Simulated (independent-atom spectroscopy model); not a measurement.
Model calculation of the angle-resolved photoelectron peak ratio of a uniform film on a substrate, with effective attenuation lengths from TPP-2M inelastic mean free paths (nominal band gaps) corrected for elastic scattering by the single-scattering albedo, Dirac-Hartree-Slater cross sections, magic-angle geometry in the dipole approximation. Angles are from the surface normal. Film TiN (4.68 g/cm³) on MgO (3.58 g/cm³), photon energy 1253.6 eV, peaks Ti 2p3/2 (film) and O 1s (substrate).

Attenuation lengths: 1.38 nm for the film peak in the film, 1.27 nm for the substrate peak in the film and 1.59 nm in the substrate.

**Question.** The model is R = R∞·[1 − exp(−d/(L_f cos θ))]/exp(−d/(L_s cos θ)), with L_f and L_s the lengths of the film and substrate peaks in the film, and R∞ = 1.321 the ratio of the two bulk signals. How thick is the film?

```
emission angle (°)  film/substrate ratio
                 0                  1.73
                10                  1.77
                20                  1.90
                30                  2.16
                40                  2.65
                45                  3.04
                50                  3.62
                55                  4.50
```

**Answer.** d = 1.1 nm. At normal emission 1 − exp(−d/L_f) = 0.549 and exp(−d/L_s) = 0.420, which gives R ≈ 1.73.
